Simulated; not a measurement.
Relaxed Sn (beta-Sn type, space group I4_1/amd):

```yaml
crystal:
  lattice:
    - [-2.91656, 2.91656, 1.57902]
    - [2.91656, -2.91656, 1.57902]
    - [2.91656, 2.91656, -1.57902]
  atoms:
    - { symbol: Sn, position: [0.75000, 0.25000, 0.50000] }
    - { symbol: Sn, position: [0.00000, 0.00000, 0.00000] }
```

Scan: atom 2 (Sn, nearest neighbour Sn at 3.022 Å; its periodic images, 3.16 Å or more away, move with it) is displaced along Cartesian z, direction (0.000, 0.000, 1.000) in Cartesian axes, by s. The other atoms stay.

The numbers are results of PBEsol (plane waves to 420 eV, PAW, scalar-relativistic), not measurements. k mesh 13×13×13 (Γ-centred), Fermi-Dirac smearing 0.05 eV. The energy includes the smearing's −TS. With partly filled bands, energies and forces of such displacements shift with the k mesh and the smearing. F∥ is the force on the atom along that direction. Sn was relaxed with its symmetry unable to fall. The PAW data are the program's earlier set. ΔE is measured from the undisplaced structure.

| s (Å) | ΔE (meV/cell) | F∥ (eV/Å) |
|---|---|---|
| -0.910 | 50.1 | -0.045 |
| -0.728 | 52.2 | 0.023 |
| -0.546 | 42.2 | 0.083 |
| -0.364 | 23.7 | 0.111 |
| -0.182 | 6.5 | 0.070 |
| 0.000 | 0.0 | 0.000 |
| 0.182 | 6.5 | -0.070 |
| 0.364 | 23.7 | -0.111 |
| 0.546 | 42.2 | -0.083 |
| 0.728 | 52.2 | -0.023 |
| 0.910 | 50.1 | 0.045 |

What the scan shows:

| Item | Value |
|---|---|
| Energy at s = 0.910 Å | 50.1 meV/cell |
| Force along the line at s = -0.910 Å | -0.045 eV/Å |
| Symmetry of the curve | even: the same for both signs |
| Force constant k = d²E/ds² at s = 0 (finite differences) | 0.41 eV/Å² |
| Harmonic estimate at the end of the scan | ½ks² = 170.2 meV/cell against the computed 50.1 meV/cell, so the well is softer than harmonic there |
| Zone-centre optical wavenumber from k | 43 cm⁻¹ |

The 11 points together took about 110 core-seconds (a rough figure).

(A displaced cell: forces are minus the slopes of the energy, force constants its curvatures, and phonons follow from these.)
